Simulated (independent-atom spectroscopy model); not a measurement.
Calculated thin-foil intensities (RBEB ionisation, xraylib yields and rates) for an ideal detector. Only a fixed set of main lines is modelled (Kα, Kβ; from Sc Lℓ, Lη, Lα, Lβ1-4,6,15, Lγ1-3; from Gd Mα and Mβ, which are rough), and Siegbahn partners within 80 eV are merged at their weighted mean. Lines under 0.5 % are left out. Conditions: 120 keV beam, spectrum up to 40 keV.

Problem. Which composition gives this spectrum?

```
energy (keV)  relative intensity
       0.678                 2.3
       0.693                0.60
       0.776                25.7
       0.791                 7.4
       0.866                 1.4
       1.037                 3.0
       1.068                 1.2
       1.188                61.9
       1.219                26.2
       1.291                 3.4
       1.405                72.3
       1.449                24.7
       1.487               100.0
       1.554                 1.3
       6.151                 2.4
       6.925                28.4
       6.944                54.4
       7.058                0.64
       7.649                 3.8
       7.745                 4.5
       7.811                23.6
       7.909                0.55
       7.939                 6.1
       8.189                 9.2
       9.088                 4.2
       9.412                 2.6
       9.876                46.5
      10.980                 6.7
```

In this model the signal per atom, relative to the largest, is 0.785 for the peak at 6.925, 0.856 for the peak at 1.188, 1.00 for the peak at 1.405, 0.691 for the peak at 1.487.

A. Er₃Al₃CoGe₂
B. Er₂Al₂Co₃Ge₄
C. Er₂Al₂CoGe₄
D. Er₂Al₄CoGe₂

Solution. D. Assignments: 0.678 Co Lℓ, 0.693 Co Lη, 0.776 Co Lα1,2, 0.791 Co Lβ1, 0.866 Co Lβ3,4, 1.037 Ge Lℓ, 1.068 Ge Lη, 1.188 Ge Lα1,2, 1.219 Ge Lβ1, 1.291 Ge Lβ3,4, 1.405 Er Mα1,2, 1.449 Er Mβ, 1.487 Al Kα1,2, 1.554 Al Kβ1,3, 6.151 Er Lℓ, 6.925 Co Kα1,2, 6.944 Er Lα1,2, 7.058 Er Lη, 7.649 Co Kβ1,3, 7.745 Er Lβ4, 7.811 Er Lβ1, 7.909 Er Lβ6, 7.939 Er Lβ3, 8.189 Er Lβ2,15, 9.088 Er Lγ1, 9.412 Er Lγ2,3, 9.876 Ge Kα1,2, 10.980 Ge Kβ1,3. Intensity over signal per atom gives Co 28.4/0.785 ≈ 36, Ge 61.9/0.856 ≈ 72, Er 72.3/1.00 ≈ 72, Al 100.0/0.691 ≈ 140, in the ratio 1 : 2 : 2 : 4.
